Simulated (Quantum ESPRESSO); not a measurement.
```
CdBr2
1.0
    4.01952     0.00000     0.00000
   -2.00976     3.48101     0.00000
    0.00000     0.00000    12.93568
Cd Br
2 4
Direct
  0.66667   0.33333   0.87501
  0.33333   0.66667   0.37501
  0.00000   0.00000   0.75412
  0.00000   0.00000   0.25412
  0.33333   0.66667   0.99586
  0.66667   0.33333   0.49586
```
Geometry: a computed entry of the Materials Project; it was not checked against measured cells. It is CdBr2 in P6₃mc; whether this form has been observed was not checked. Stability against distortions was not tested. The layers lie 3.3 Å apart; this gap hangs on dispersion, and neither it nor the stacking was checked against the measured crystal.

A lattice sum over point charges, one formal value an element (Cd +2, Br -1), with no Sternheimer factor, costs far less than a self-consistent run. Taken along the main axis of each site's self-consistent tensor, it gives:

```json
[
 {"site": "Cd (atoms 1, 2)", "V along that axis, point charges (a.u.)": "-0.020"},
 {"site": "Br1 (atoms 3, 4)", "V along that axis, point charges (a.u.)": "-0.003"},
 {"site": "Br2 (atoms 5, 6)", "V along that axis, point charges (a.u.)": "-0.003"}
]
```

**Question.** How do the values of PBE PAW (JTH datasets; density from pw.x of a modified build of Quantum ESPRESSO, gradients reconstructed from it by a script) compare?

**Answer.** 
```json
[
 {"site": "Cd", "Vzz, PAW (a.u.)": "0.107", "PAW over point charges": "-5.3"},
 {"site": "Br1", "Vzz, PAW (a.u.)": "-0.485", "PAW over point charges": "150"},
 {"site": "Br2", "Vzz, PAW (a.u.)": "-0.486", "PAW over point charges": "–"}
]
```
Along that axis the sign differs on Cd.  Cores are frozen. Against all-electron runs on small test molecules, this scheme's |Vzz| missed by −5 % on Br. Cd had no test against all-electron runs.
